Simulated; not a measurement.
TbMg:
```
TbMg
1.0
    3.80832     0.00000     0.00000
    0.00000     3.80832     0.00000
    0.00000     0.00000     3.80832
Tb Mg
1 1
Direct
  0.50000   0.50000   0.50000
  0.00000   0.00000   0.00000
```
Starting moments (μB, in the order of the atoms Tb Mg): 6.7 0.0.

Relaxed with r²SCAN.

### Question
Map the spin density (μB/Å³) on the plane through (0.500, 0.500, 0.500) spanned by u = [1, 0, 0] and v = [0, 1, 1] in lattice vectors, from r²SCAN in a plane-wave PAW code.

### Answer
x is the fraction of u, y of v (the angle between them is 90°; rows are the nearest grid lines); atoms in the plane: Tb at (0.00, 0.00), Mg at (0.50, 0.50).
```
y \ x   0.000  0.105   0.158  0.263   0.368   0.474   0.526   0.632  0.737   0.842  0.895   1.00
------  -----  -----  ------  -----  ------  ------  ------  ------  -----  ------  -----  -----
1.00     18.2   6.21    1.89  0.145   0.051   0.043   0.043   0.051  0.145    1.89   6.21   18.2
0.926    6.08   1.95   0.599  0.075   0.039   0.037   0.037   0.039  0.075   0.599   1.95   6.08
0.852   0.378  0.056  -0.001  0.013   0.019   0.022   0.022   0.019  0.013  -0.001  0.056  0.378
0.778   0.032  0.012   0.003  0.003   0.007   0.009   0.009   0.007  0.003   0.003  0.012  0.032
0.704   0.015  0.010   0.007  0.002   0.001   0.001   0.001   0.001  0.002   0.007  0.010  0.015
0.630   0.011  0.009   0.006  0.001  -0.001  -0.001  -0.001  -0.001  0.001   0.006  0.009  0.011
0.556   0.009  0.007   0.005  0.000  -0.001   0.000   0.000  -0.001  0.000   0.005  0.007  0.009
0.444   0.009  0.007   0.005  0.000  -0.001   0.000   0.000  -0.001  0.000   0.005  0.007  0.009
0.370   0.011  0.009   0.006  0.001  -0.001  -0.001  -0.001  -0.001  0.001   0.006  0.009  0.011
0.296   0.015  0.010   0.007  0.002   0.001   0.001   0.001   0.001  0.002   0.007  0.010  0.015
0.222   0.032  0.012   0.003  0.003   0.007   0.009   0.009   0.007  0.003   0.003  0.012  0.032
0.148   0.378  0.056  -0.001  0.013   0.019   0.022   0.022   0.019  0.013  -0.001  0.056  0.378
0.0741   6.08   1.95   0.599  0.075   0.039   0.037   0.037   0.039  0.075   0.599   1.95   6.08
0.000    18.2   6.21    1.89  0.145   0.051   0.043   0.043   0.051  0.145    1.89   6.21   18.2
```

The density is the valence pseudo-density with augmentation charge, so density and ELF within about 1 Å of a nucleus are not all-electron values.

Space group Pm-3m (CsCl type). The workflow started from an entry of the Crystallography Open Database (COD). Its standing as an ambient phase is unchecked. The cell was relaxed with r²SCAN under the symmetry of its start; whether a distortion lowers the energy is not shown. Spin order of the final state: ferromagnetic, the only order run, not a proven ground state. The cell computed holds one magnetic atom, so no antiferromagnetic order was within reach. Caveat: open 4f shells can settle in a state that is not the lowest. Other orbital occupations within this spin state were not tried. No Hubbard U is applied. Spin–orbit coupling is left out wherever it is not named.

Potentials: the later of the program's two PAW sets.
